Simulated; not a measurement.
Input and command of a calculation (plane waves; scalar-relativistic PAW potentials unless the input names others):

```yaml
crystal:
  lattice:
    - [-4.1394735789, 0.0, 3.6790399827]
    - [0.0, 4.1394735789, -3.6790399827]
    - [0.0, -4.1394735789, -3.6790399827]
  atoms:
    - { symbol: Si, position: [0.0, 0.0, 0.5] }
    - { symbol: Si, position: [0.0, 0.5, 0.0] }
    - { symbol: Si, position: [0.5, 0.0, 0.0] }
    - { symbol: Si, position: [0.5, 0.5, 0.5] }
    - { symbol: Ti, position: [0.5, 0.5, 0.0] }
    - { symbol: Si, position: [0.5, 1.0, 0.5] }
    - { symbol: Ag, position: [1.0, 0.5, 0.5] }
    - { symbol: Ag, position: [1.0, 0.0, 0.0] }
basis:
  ecutwfc: 420
kpoints:
  mp_grid: { grid: [10, 10, 10] }
hamiltonian:
  xc: pbe
scf:
  occupations: { method: gaussian, width: 0.1 }
  max_iter: [1, 2]
output:
  forces: true
  eigenvalues: true
  stress: true
```

```bash
dft run input.yaml --threads 1 --pin off --max-ram 2560MiB --backend cpu --events-out ev --progress --plain --runs-dir out
```

Task: Will this input run?

Result: The program refuses it, because of a value of the wrong type (scf.max_iter: not typed → [1, 2]). Without that key it is accepted.

Abridged log:
```
Error: YAML parse error: error: line 23 column 13: expected string scalar
  --> <input>:23:13
   |
21 | scf:
22 |   occupations: { method: gaussian, width: 0.1 }
23 |   max_iter: [1, 2]
   |             ^ expected string scalar
24 | output:
25 |   forces: true
   |
```